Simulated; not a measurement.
AcSb in the PbO-type structure

Method: PBE, scalar-relativistic; no spin polarisation; PAW, 600 eV, Γ-centred 6×6×8 mesh, 0.05 eV Gaussian smearing. The datasets are the program's generated set soft_2.

```
CELL_PARAMETERS angstrom
6.24193 0.00000 0.00000
0.00000 6.24193 0.00000
0.00000 0.00000 4.71694
ATOMIC_POSITIONS crystal
Ac 0.50000 0.00000 0.27653
Ac 0.00000 0.50000 0.72347
Sb 0.00000 0.00000 0.00000
Sb 0.50000 0.50000 0.00000
```

The start was a prototype's sites filled with these elements, not a measured cell.

At this volume the pressure is -4.1 GPa, so the search was stopped short, and this level's equilibrium lies at a smaller volume.

```
Space group : P4/nmm (No. 129)
Volume      : 45.95 Å³/atom
```

**Question.** What does PBE give for the f electrons (orthogonalised atomic orbitals)?

**Answer.** Ac 0.36.

**Question.** Fill in the Bader charges (PBE).

**Answer.** Ac 1.59; Sb -1.59 e.

**Question.** Estimate the band gap at this level of theory (PBE).

**Answer.** zero (semimetal).

Bader charges against formal ones: Ac +1.59 (+3), Sb −1.59 (−3). The cations give up 53 % of the formal charge; Bader charges stay under formal ones because the anions' density reaches into the cations' basins, the more so the higher the formal charge and the softer the anion.

Formal charges Ac³⁺, Sb³⁻ balance and leave closed shells on every ion, yet the run finds no gap: the anions' valence bands overlap the cations' empty bands by 0.2 eV on the mesh. Semilocal functionals make gaps too small, by up to about 1 eV in such compounds, so the real crystal may have a narrow gap or be a semimetal.

No spin–orbit coupling, a notable omission for heavy elements.

The PBE single point behind this (4 atoms in its input) took 4.4 min of wall time on 2 threads (processor not recorded). The program was a development build.
